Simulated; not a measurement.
NbO$_{2}$:
```cif
data_Nb2O4
_chemical_formula_sum 'Nb2 O4'
_space_group_name_H-M_alt 'P42/mnm'
_space_group_IT_number 136
_space_group_name_Hall '-P 4n 2n'
_cell_length_a 4.92622
_cell_length_b 4.92622
_cell_length_c 2.88096
_cell_angle_alpha 90.000
_cell_angle_beta 90.000
_cell_angle_gamma 90.000
loop_
_atom_site_label
_atom_site_type_symbol
_atom_site_symmetry_multiplicity
_atom_site_Wyckoff_symbol
_atom_site_fract_x
_atom_site_fract_y
_atom_site_fract_z
_atom_site_occupancy
Nb1 Nb 2 a 0.00000 0.00000 0.00000 1
O1 O 4 f 0.28864 0.28864 0.00000 1
```

Relaxed at zero pressure with PBEsol in a plane-wave PAW code.

Task: The volume is raised by 9 % and shape and atoms relax at that volume. What pressure results, and how do the axes share the change?

Result: -17.6 GPa; a 2.6 %, b 2.6 %, c 3.5 %; the energy rises by 63 meV/atom.

Task: Give the new structure.

Result: 
Space group P4₂/mnm (No. 136); a = 5.055 Å, b = 5.055 Å, c = 2.983 Å, α = 90.00°, β = 90.00°, γ = 90.00°

```csv
atom,site,symmetry,x,y,z
Nb,2a,m.mm,0.0000,0.0000,0.0000
O,4f,m.2m,0.2937,0.2937,0.0000
```

The phase is kept; no other phase was compared at this pressure.

Space group P4_2/mnm (rutile). Its axis ratio c/a = 0.58 departs by over 6 % from that of the usual cell of this phase: another minimum, or an error of the functional. The cell was relaxed with PBEsol under the symmetry of its start; whether a distortion lowers the energy is not shown. The run is not spin-polarised.

Potentials: the later of the program's two PAW sets.
